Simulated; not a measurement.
## ¹¹⁹Sn Mössbauer parameters in SnO2

Cell: a computed structure from the Materials Project (it need not be an observed phase), whose atoms a relaxation with r2SCAN at fixed cell left in place.

Space group P4_2/mnm (No. 136); a = 4.7648, c = 3.2075 Å.

| site | Wyckoff | site symmetry | x | y | z |
| --- | --- | --- | --- | --- | --- |
| Sn | 2a | m.mm | 0.5000 | 0.5000 | 0.5000 |
| O | 4f | m.2m | 0.1940 | 0.8060 | 0.5000 |

One atom of each set is listed.

Level of theory: DFT, r2SCAN, plane waves and PAW, scalar-relativistic, 500 eV cutoff, Γ-centred 7×7×10 k-points, Fermi–Dirac smearing 0.01 eV.

Isomer shifts (against SnO₂) follow from the electron density at the nucleus, δ = α(ρ − ρ₀), with α = 0.093 mm s⁻¹ a₀³ and ρ₀ = 183072.84 a₀⁻³ from a line fitted to 8 measured compounds at this level of theory (rms miss 0.14 mm/s). ΔE_Q = ½eQV_zz(1 + η²/3)^½ with Q = -0.132 b for the 23.9 keV state.

Question: Where do the absorption lines lie?

Answer: Sn (2 atoms a cell): δ = 0.00, |ΔE_Q| = 0.49 mm/s, a doublet at -0.24 and 0.24 mm/s.

Without spin–orbit coupling (the program notes it for Sn) the gradients can shift by some per cent, and by up to a factor of two, as the program warns. With these PAW files V_zz is typically within 2 to 3 % of all-electron values, but misses above 10 % occur on Sn.

Run time: the run behind this (6 atoms in its input) took 82 s of wall time on one thread of Arm Neoverse N1, with a peak memory of 0.64 GiB. Launch command: `dft run input.yaml --threads 1 --pin off --max-ram 3072MiB --backend cpu --events-out ev --progress --plain --runs-dir out`. The host was shared with other jobs. The program was a development build.
